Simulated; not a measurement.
# ThRh₂: Hubbard U by linear response, PBEsol +U (Th: linear-response) (computed with an electronic-structure code, plane waves, PAW)

Launched as:

```bash
dft run input.yaml --threads 8 --pin off --max-ram 12288MiB --backend cpu --events-out ev --progress --plain --runs-dir out
```

Input file:

```yaml
crystal:
  lattice:
    - [4.6492439904, 1.0e-10, 0.0]
    - [-2.3246219953, 4.026363404, 0.0]
    - [0.0, 0.0, 5.7981855337]
  atoms:
    - { symbol: Th, position: [0.3333333333, 0.6666666667, 0.25] }
    - { symbol: Th, position: [0.6666666667, 0.3333333333, 0.75] }
    - { symbol: Rh, position: [0.0, 0.0, 0.0] }
    - { symbol: Rh, position: [0.0, 0.0, 0.5] }
    - { symbol: Rh, position: [0.3333333333, 0.6666666667, 0.75] }
    - { symbol: Rh, position: [0.6666666667, 0.3333333333, 0.25] }
basis:
  ecutwfc: 420
  ecutrho_ratio: 4
kpoints:
  mp_grid: { grid: [6, 6, 4] }
hamiltonian:
  xc: pbesol
  hubbard:
    sites: [{ species: Th, l: f, u_eff: linear-response }]
    lr: { qmesh: [2, 2, 2] }
scf:
  occupations: { method: gaussian, width: 0.05 }
output:
  forces: true
  stress: true
  eigenvalues: true
  populations: true
  hubbard: { sites: [{ species: Th, l: f }] }
  dos: { projected: true, de: 0.02 }
  write_density: true
  write_potential: true
  elf: true
  volumetric_format: npy
```

Question: What does this run give?

Answer: Hubbard U for Th (atom 1) = 2.22 eV from χ0 = -0.262 and χ = -0.166 eV⁻¹; gap on the mesh zero (metallic on this mesh); pressure 5.8 GPa.

Output (shortened):

```
Th: projections on atomic orbitals take those of the free atom [Xe 4f14 5d10] 5f0 6s2 6p6 6d2 7s2, of charge +0.00 (hamiltonian.pseudopotentials.projection_atoms); the dataset's partial waves leave at most 9.8e-5 of an orbital's norm unspanned inside its sphere
Rh: projections on atomic orbitals take those of the free atom [Ar 3d10] 4s2 4p6 4d8 5s1, of charge +0.00 (hamiltonian.pseudopotentials.projection_atoms); the dataset's partial waves leave at most 8.9e-6 of an orbital's norm unspanned inside its sphere
Engine: dft, aarch64-unknown-linux-gnu
davidson cushion auto → on  (block headroom 10 < Hubbard manifold empty extent 14; pin scf.eigensolver.cushion to override)
LR-U cycle 1: input U_eff = [0.000, 0.000] eV
[…]
LR-U reference ψ shed before the perturbed-orbit SCFs — 0.04 GiB of wavefunction and exchange-operator storage released
LR-U cycle 1: largest |computed − input| of the U and V asked for = 2.2218 eV
LR-U result after 1 cycle(s), on the 2×2×2 q mesh at shift [0, 0, 0]:
[…]
  atom   3  Rh    -0.00000000     0.00000000     0.00000000
  atom   4  Rh    -0.00000000     0.00000000     0.00000000
  atom   5  Rh     0.00000000    -0.00000000     0.00000000
  atom   6  Rh    -0.00000000     0.00000000     0.00000000
--- Stress (GPa, compression-positive) ---
        5.749093      -0.000000       0.000000
       -0.000000       5.749093       0.000000
        0.000000       0.000000       5.773084
  P = ⅓ Tr σ = 5.7571 GPa (57.571 kbar)
--- Löwdin populations: 6 sites ---
  site symbol       q [e]
     0     Th     12.1713
     1     Th     12.1713
     2     Rh     16.8729
     3     Rh     16.8729
     4     Rh     16.8310
     5     Rh     16.8310
  spilling = 0.002712 (of n_electrons = 92.000000)
--- Occupation matrices: 2 shells (run DFT+U table (all-electron-ortho-atomic); ε = 9.48e-4) ---
  Th0 f_5F: site group D3h (-6m2)
  Th0 f_5F -      Tr n = 0.3210  λ = 0.040 0.040 0.040 0.040 0.051 0.053 0.058  [4× xz2 0.25 E''(0.50) | x(x2-3y2) 1.00 A2'(1.00) | z3 1.00 A2''(1.00) | y(3x2-y2) 1.00 A1'(1.00)]
  Th1 f_5F: site group D3h (-6m2)
  Th1 f_5F -      Tr n = 0.3210  λ = 0.040 0.040 0.040 0.040 0.051 0.053 0.058  [4× xz2 0.25 E''(0.50) | x(x2-3y2) 1.00 A2'(1.00) | z3 1.00 A2''(1.00) | y(3x2-y2) 1.00 A1'(1.00)]
  Tr n, λ and their labels are of the run-group-symmetrised matrices; stabiliser: 48 of 48 elements of G0×{1,Θ} (closed), max defect 2.3e-16 at τ = 2.0e-4
```

Time: 27 s on 8 threads of Arm Neoverse V2, on a shared host, peak memory 1.1 GiB.

Caveats: U wasn't tested against a finer q mesh; filled bands differ between k-points; spin–orbit coupling is left out; stress loosely converged; the cell was built from a structure type's sites at the measured volume.
